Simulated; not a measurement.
Question: TaSi2 in space group P6_222 (No. 180; Ta on 3c, Si on 6i) is relaxed with plane-wave PAW PBEsol. What lattice parameters of the conventional cell result?

Answer: a = 4.762 Å, c = 6.553 Å.

Question: Give the free coordinates with the occupied sites.

Answer: In one choice of origin and axes:

```tsv
atom	site	symmetry	x	y	z
Ta	3c	222	0.5000	0.0000	0.0000
Si	6i	..2	0.1591	0.3182	0.0000
```

Question: Is it a metal or does it have a gap at this level?

Answer: No gap at this level.

Symmetry was held in the PBEsol relaxation; of distortions, only those at the zone centre were tested. No spin polarisation was allowed. Scalar-relativistic: spin–orbit coupling is off unless named, which matters more the heavier the elements.

Potentials: the later of the program's two PAW sets.
